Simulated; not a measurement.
A starting guess for CoPdN2:

```yaml
crystal:
  lattice:
    - [1.37828, 0.79575, 5.79640]
    - [-1.37828, 0.79575, 5.79640]
    - [0.00000, -1.59150, 5.79640]
  atoms:
    - { symbol: Co, position: [0.50000, 0.50000, 0.50000] }
    - { symbol: Pd, position: [0.00000, 0.00000, 0.00000] }
    - { symbol: N, position: [0.88776, 0.88776, 0.88776] }
    - { symbol: N, position: [0.11224, 0.11224, 0.11224] }
```

Spin-polarised; directions of the starting spins, atom by atom: ↑ 0 0 0.

Q: What pressure and largest force component does DFT-PBEsol with PAW potentials find here?

A: 11.8 GPa and 1.38 eV/Å.

Q: Cell and atoms are relaxed under the start's symmetry. What changes?

A: The volume grows by 2.7 % and the energy changes by -32 meV/atom; space group R-3m. Structure at the end of this first relaxation, on a coarse k-mesh:
```yaml
crystal:
  lattice:
    - [1.37710, 0.79507, 5.96190]
    - [-1.37710, 0.79507, 5.96190]
    - [0.00000, -1.59014, 5.96190]
  atoms:
    - { symbol: Co, position: [0.50000, 0.50000, 0.50000] }
    - { symbol: Pd, position: [0.00000, 0.00000, 0.00000] }
    - { symbol: N, position: [0.89071, 0.89071, 0.89071] }
    - { symbol: N, position: [0.10929, 0.10929, 0.10929] }
```

The start of the workflow was typed in or built on a structure type; neither database checked (COD, Materials Project) lists it. Its standing as an ambient phase is unchecked. The PBEsol relaxation kept the symmetry of its start; its stability against distortions is not shown here. The workflow began spin-polarised and lost its moments. Its formation energy is positive at this level, so the cell may be metastable or incomplete.

Potentials: the later of the program's two PAW sets.
